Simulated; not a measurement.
Fe$_{3}$Ge:
```yaml
crystal:
  lattice:
    - [0.00000, 2.87478, 2.87478]
    - [2.87478, 0.00000, 2.87478]
    - [2.87478, 2.87478, 0.00000]
  atoms:
    - { symbol: Fe, position: [0.50000, 0.50000, 0.50000] }
    - { symbol: Fe, position: [0.25000, 0.25000, 0.25000] }
    - { symbol: Fe, position: [0.75000, 0.75000, 0.75000] }
    - { symbol: Ge, position: [0.00000, 0.00000, 0.00000] }
```

Relaxed with r²SCAN. The run started spin-polarised and ended ferromagnetic.

### Question
Tabulate the valence density and the electron localisation function along the shortest Fe–Fe contact (2.49 Å), plane-wave PAW r²SCAN.

### Answer


| distance from Fe (Å) | density (e/Å³) | ELF |
|---|---|---|
| 0.25 | 23.57 | 0.81 |
| 0.37 | 14.56 | 0.71 |
| 0.50 | 7.85 | 0.58 |
| 0.62 | 3.76 | 0.46 |
| 0.75 | 1.61 | 0.33 |
| 0.87 | 0.73 | 0.23 |
| 1.00 | 0.48 | 0.21 |
| 1.12 | 0.38 | 0.26 |
| 1.24 | 0.35 | 0.30 |
| 1.37 | 0.38 | 0.26 |
| 1.49 | 0.47 | 0.20 |
| 1.62 | 0.71 | 0.21 |
| 1.74 | 1.55 | 0.30 |
| 1.87 | 3.63 | 0.42 |
| 1.99 | 7.65 | 0.56 |
| 2.12 | 14.42 | 0.69 |
| 2.24 | 23.51 | 0.81 |

The density is the valence pseudo-density with augmentation charge, so density and ELF within about 1 Å of a nucleus are not all-electron values.

Space group Fm-3m. The workflow started from a Materials Project entry (that database holds measured and hypothetical structures alike); the Crystallography Open Database copy checked does not list it. COD files the formula under space group No. 194, so this cell is another polymorph or a model. Its standing as an ambient phase is unchecked. Symmetry was held in the r²SCAN relaxation; whether a distortion lowers the energy is not shown. The final state is ferromagnetic, the only order run, not a proven ground state. Other orbital occupations within this spin state were not tried.

Potentials: the later of the program's two PAW sets.
